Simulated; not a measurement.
TeMo:
```yaml
crystal:
  lattice:
    - [3.29510, 0.00000, 0.00000]
    - [0.00000, 3.29510, 0.00000]
    - [0.00000, 0.00000, 3.29510]
  atoms:
    - { symbol: Mo, position: [0.00000, 0.00000, 0.00000] }
    - { symbol: Te, position: [0.50000, 0.50000, 0.50000] }
```

Relaxed with PBEsol. Special points in fractions of this cell's reciprocal vectors: Γ (0.000, 0.000, 0.000); X (0.000, 0.500, 0.000); M (0.500, 0.500, 0.000); R (0.500, 0.500, 0.500).

Question: List the band energies nearest the Fermi level at these points for DFT-PBEsol with spin–orbit coupling with PAW potentials.

Answer: In eV from the Fermi level; about four levels below and three above (degenerate sets whole), none deeper than 8.9 eV; points with the same levels are listed once.

```tsv
k	below	above
Γ	-0.57 -0.57 -0.57 -0.57	0.39 0.39 0.39 0.39
X	-2.95 -2.95 -2.51 -2.51	0.55 0.55 1.77 1.77
M	-0.97 -0.97 -0.90 -0.90	1.11 1.11 1.28 1.28
R	-6.80 -6.80 -6.80 -6.80	1.87 1.87 1.98 1.98 1.98 1.98
```

Space group Pm-3m (CsCl type). The start of the workflow was typed in or built on a structure type; neither database checked (COD, Materials Project) lists it. Its standing as an ambient phase is unchecked. The PBEsol relaxation kept the symmetry of its start; of distortions, only those at the zone centre were tested. No spin polarisation was allowed. Its formation energy is positive at this level, so the cell may be metastable or incomplete.

Potentials: the earlier of the program's two PAW sets. The files were generated under PBE; for other functionals the program regenerates the frozen cores, and for LDA and PBEsol the local potential too.
